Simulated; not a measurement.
Q: HgO in space group Pnma (No. 62; Hg on 4c, O on 4c) is relaxed with LDA in a plane-wave PAW code. What lattice parameters of the conventional cell result?

A: a = 6.581 Å, b = 5.386 Å, c = 3.477 Å.

Q: Give the free coordinates with the occupied sites.

A: In one choice of origin and axes:

```
atom  site  symmetry       x       y       z
----  ----  --------  ------  ------  ------
Hg      4c       .m.  0.3855  0.2500  0.2502
O       4c       .m.  0.1362  0.2500  0.9148
```

Q: Is it a metal or does it have a gap at this level?

A: A gap of 1.24 eV, indirect.

The first step of the workflow began from a Materials Project structure, measured or hypothetical; the Crystallography Open Database files this formula in space group No. 62, but the cells were not matched. Its standing as an ambient phase is unchecked. The cell was relaxed with LDA under the symmetry of its start; whether a distortion lowers the energy is not shown. A crystal of weakly bound chains computed without a dispersion correction: the cell and the soft elastic constants depend strongly on that. Scalar-relativistic: spin–orbit coupling is off unless named, which matters more the heavier the elements.

Potentials: the later of the program's two PAW sets.
